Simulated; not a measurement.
Ru: Mo on the Ru sites

Theory: DFT PBEsol, scalar-relativistic, plane waves, PAW. (420 eV cutoff, 8×12×12 k-mesh, Gaussian smearing of 0.10 eV, no spin polarisation)

Reference structure (relaxed):

```xyz
8
Lattice="0.0000 0.0000 -4.2441 5.3847 0.0000 0.0000 -2.6924 -4.6633 0.0000" Properties=species:S:1:pos:R:3 pbc="T T T"
Ru    4.0385   -0.7772   -3.1831
Ru    1.3462   -0.7772   -3.1831
Ru    2.6924   -3.1089   -3.1831
Ru    0.0000   -3.1089   -3.1831
Ru    0.0000   -1.5544   -1.0610
Ru    2.6924   -1.5544   -1.0610
Ru   -1.3462   -3.8861   -1.0610
Ru    1.3462   -3.8861   -1.0610
```

Mo takes some of the 8 Ru sites (atoms counted from 1 in the order above); cell and atoms are relaxed within the symmetry of each ordered start. The mixing energy is per mixed site over the two end members in this structure and cell, which needn't be the stable phases, so a gain doesn't show that the mixture is stable. These are small ordered cells, not random alloys.

End members: Ru at 13.32 Å³/atom and Mo at 15.61 Å³/atom.

**Question.** Do Ru and Mo mix with a gain or a cost in energy here?

**Answer.** With a gain in all cells computed: -135.2 meV/site at x = 0.250 (sites 6 7), -114.0 meV/site at x = 0.500 (sites 3 6 7 8), -21.7 meV/site at x = 0.875 (sites 1 2 3 4 5 7 8).

**Question.** How well does Vegard's rule hold for the volume?

**Answer.** The excess over the straight line is -0.72 % at x = 0.250, -0.99 % at x = 0.500, -0.54 % at x = 0.875.

Cost: 5 runs of about 24 core-minutes in all, on Intel Xeon Platinum 8488C (Sapphire Rapids) (shared hosts).